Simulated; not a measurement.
Input:

Relaxed IrO$_{2}$ (rutile):

```
IrO2
1.0
    4.52931     0.00000     0.00000
    0.00000     4.52931     0.00000
    0.00000     0.00000     3.17991
Ir O
2 4
Direct
  0.00000   0.00000   0.00000
  0.50000   0.50000   0.50000
  0.30844   0.30844   0.00000
  0.80844   0.19156   0.50000
  0.19156   0.80844   0.50000
  0.69156   0.69156   0.00000
```

In each cell atom 1 (Ir, nearest neighbour O at 1.976 Å; its periodic images, 3.2 Å or more away, move with it) moves by s·(0.707, 0.707, 0.000) (along Cartesian [110]), the rest being held.

Level of theory: PBE (plane waves to 420 eV, PAW, scalar-relativistic). k mesh 8×8×12 (Γ-centred), Fermi-Dirac smearing 0.05 eV. Energies are smeared free energies. Left out: 4 of 11 points, with atoms too close for the PAW data. With partly filled bands, energies and forces of such displacements shift with the k mesh and the smearing. IrO2 is run without spin polarisation and with no Hubbard U. IrO2 was relaxed with its symmetry unable to fall. Spin-orbit coupling is left out, though Ir is heavy. The PAW data are the program's earlier set. ΔE is measured from the undisplaced structure.

The scan covers s from -0.354 to 0.354 Å in 7 points.

Is the energy the same for equal positive and negative displacements?

Even: the same for both signs. With its periodic images moving along, the atom's site symmetry in this cell is mmm.

What force acts on the atom along the line at s = -0.354 Å?

17.2 eV/Å.

What is the energy change at s = 0.354 Å?

2504 meV/cell.

What is the force constant k = d²E/ds² of this move at s = 0?

31.7 eV/Å².

(A displaced cell: forces are minus the slopes of the energy, force constants its curvatures, and phonons follow from these.)
